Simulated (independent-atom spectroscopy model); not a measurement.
**Electron backscattering and penetration of Cs₂H₄Pt**

Material: Cs₂H₄Pt, density 4.552 g/cm³ (from a DFT-relaxed cell). Simulated by single-scattering Monte Carlo in a thick homogeneous target (6000 tracks per energy, so values carry statistical noise): Dirac partial-wave elastic cross sections of free atoms and continuous slowing down by the Joy-Luo formula, without straggling or secondary electrons. Tracks are followed down to 3 % of the beam energy or 100 eV, whichever is larger.

Beam tilt 70° from the normal.

```
beam (keV)  backscatter coefficient  mean exit energy / beam energy  depth holding 99 % of tracks (nm)  median deposition depth (nm)  radius holding 90 % of exits (nm)
         5                     0.64                            0.81                                220                            49                                130
        15                     0.66                            0.84                               1200                           300                                650
        20                     0.67                            0.85                               1900                           480                               1000
```

Run: 0.80 s of CPU time on 1 thread of Intel(R) Xeon(R) Processor @ 2.60GHz (shared host), peak memory 0.87 GiB.
